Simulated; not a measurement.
The calculation used DFT PBE, scalar-relativistic, plane waves, PAW. All cells share a 420 eV cutoff and Γ-centred k meshes spaced at most about 0.3 Å⁻¹ (2π included). No spin polarisation.

Temperature and zero-point effects are left out.

Two relaxed structures of CsGaCl2:

A.

```
CELL_PARAMETERS angstrom
4.55334 0.00000 0.00000
-2.27667 3.94331 0.00000
0.00000 0.00000 7.93611
ATOMIC_POSITIONS crystal
Cs 0.00000 0.00000 0.50000
Ga 0.00000 0.00000 0.00000
Cl 0.33333 0.66667 0.78535
Cl 0.66667 0.33333 0.21465
```

B.

```
CELL_PARAMETERS angstrom
4.97838 0.00000 0.00000
-1.98272 4.58755 0.00000
-1.26613 -2.23398 15.21043
ATOMIC_POSITIONS crystal
Cs 0.99878 0.74890 0.24957
Cs 0.00161 0.25088 0.75026
Ga 0.68659 0.29357 0.49081
Ga 0.31218 0.20714 0.00922
Cl 0.40904 0.45626 0.37524
Cl 0.41868 0.95188 0.87515
Cl 0.58869 0.04176 0.12424
Cl 0.58442 0.54962 0.62551
```

Task: Which is lower in energy, and by how much?

Result: B is lower, by 31 meV/atom. A has space group P-3m1 (No. 164), 35.6 Å³/atom and a gap of 3.00 eV on its mesh; B has space group P1 (No. 1), 43.4 Å³/atom and a gap of 3.21 eV. Counting Cl atoms around Cs and Ga (those within 1.25 times the shortest such distance or 1.15 times the sum of covalent radii; the shortest distance is added where it is long for a bond), A has Cs 6, Ga 6 from 3.1 Å and B has Cs 6, Ga 2. The lower one is the more open, so pressure narrows the difference. In A, Cs has 6 Cl at 3.47 Å, 2 Ga at 3.97 Å and 6 Cs at 4.55 Å; around Ga lie 6 Cl at 3.13 Å and 2 Cs at 3.97 Å; Cl has 3 Ga at 3.13 Å and 3 Cs at 3.47 Å. In B, Cs on its first site has 6 Cl at 3.51–3.56 Å; around Ga on its first site lie 2 Cl at 2.52–2.55 Å; Cl on its first site has 1 Ga at 2.55 Å and 3 Cs at 3.52–3.56 Å; 5 more sites not described. Origin: A, invented; B, invented, then shaken at random and relaxed again. Shaken at random and relaxed again, A falls into B, 31 meV/atom lower, so it is a saddle point or a shallow minimum.

Kohn–Sham gaps at this level usually fall short of measured ones. Cells without such a test can be saddle points.
